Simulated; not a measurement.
La2In:
```
La2In
1.0
    5.65742     0.00000     0.00000
   -2.82871     4.89947     0.00000
    0.00000     0.00000     7.16452
La In
4 2
Direct
  0.00000   0.00000   0.00000
  0.00000   0.00000   0.50000
  0.66667   0.33333   0.25000
  0.33333   0.66667   0.75000
  0.33333   0.66667   0.25000
  0.66667   0.33333   0.75000
```
The run started spin-polarised and ended ferromagnetic.

Relaxed with r²SCAN. Special points in fractions of this cell's reciprocal vectors: Γ (0.000, 0.000, 0.000); M (0.500, 0.000, 0.000); K (0.333, 0.333, 0.000); A (0.000, 0.000, 0.500); L (0.500, 0.000, 0.500); H (0.333, 0.333, 0.500).

### Question
List the band energies nearest the Fermi level at these points for plane-wave PAW r²SCAN.

### Answer
In eV from the Fermi level; about four levels below and three above (degenerate sets whole), none deeper than 8.9 eV; points with the same levels are listed once.

| k | below | above |
|---|---|---|
| Γ ↑ | -0.77 -0.77 -0.59 -0.59 | 0.12 0.12 1.28 |
| M ↑ | -0.43 -0.39 -0.22 -0.19 | 0.37 0.38 0.85 |
| K ↑ | -0.72 -0.59 -0.59 -0.16 | 0.51 0.51 0.96 |
| A ↑ | -0.19 -0.19 -0.19 -0.19 | 0.84 0.84 1.79 1.79 1.79 1.79 |
| L ↑ | -0.05 -0.05 -0.03 -0.03 | 0.96 0.96 1.42 1.42 |
| H ↑ | -1.26 -1.26 -1.03 -1.03 | 0.21 0.21 0.27 0.27 |
| Γ ↓ | -0.55 -0.55 -0.19 -0.19 | 0.92 0.92 1.15 |
| M ↓ | -0.44 -0.32 -0.28 -0.14 | 0.44 0.85 0.90 |
| K ↓ | -1.43 -0.44 -0.44 -0.20 | 0.20 0.87 1.04 1.04 |
| A ↓ | -1.57 -1.57 -1.57 -1.57 -1.22 -1.22 | 0.54 0.54 0.54 0.54 |
| L ↓ | -0.80 -0.80 -0.57 -0.57 | 0.59 0.59 0.69 0.69 |
| H ↓ | -1.17 -1.17 -0.72 -0.72 | 0.86 0.86 0.96 0.96 |

Space group P6_3/mmc. The first step of the workflow began from a Materials Project structure, measured or hypothetical; the Crystallography Open Database copy checked does not list it. The cell is of the Ni2In structure type. Its standing as an ambient phase is unchecked. The cell was relaxed with r²SCAN under the symmetry of its start; its stability against distortions is not shown here. Magnetic state: ferromagnetic, chosen from 2 collinear starts compared on coarse meshes (ties went to the first, and starts can fall back to one state), not a proven ground state. Other orbital occupations within this spin state were not tried. Point labels follow the cell and symmetry of the run, P6_3/mmc. Scalar-relativistic: spin–orbit coupling is off unless named, which matters more the heavier the elements.

Potentials: the later of the program's two PAW sets.
